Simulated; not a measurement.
ZnO:
```yaml
crystal:
  lattice:
    - [0.00000, 2.30905, 2.30905]
    - [2.30905, 0.00000, 2.30905]
    - [2.30905, 2.30905, 0.00000]
  atoms:
    - { symbol: O, position: [0.75000, 0.75000, 0.75000] }
    - { symbol: Zn, position: [0.00000, 0.00000, 0.00000] }
```

Relaxed with PBE.

**Question.** Give the Bader charges and basin volumes of the independent atoms, plane-wave PAW PBE.

**Answer.** 

```csv
atom,Bader charge (e),Bader volume (Å³)
O1,-1.21,13.3
Zn2,+1.21,11.3
```

Space group F-43m (zinc blende). The cell is a constructed one: a structure type filled with these elements; the Crystallography Open Database files this formula in space group No. 216, but the cells were not matched. It is not the phase usual at ambient conditions (space group No. 186). The PBE relaxation kept the symmetry of its start; whether a distortion lowers the energy is not shown.

Potentials: the later of the program's two PAW sets.
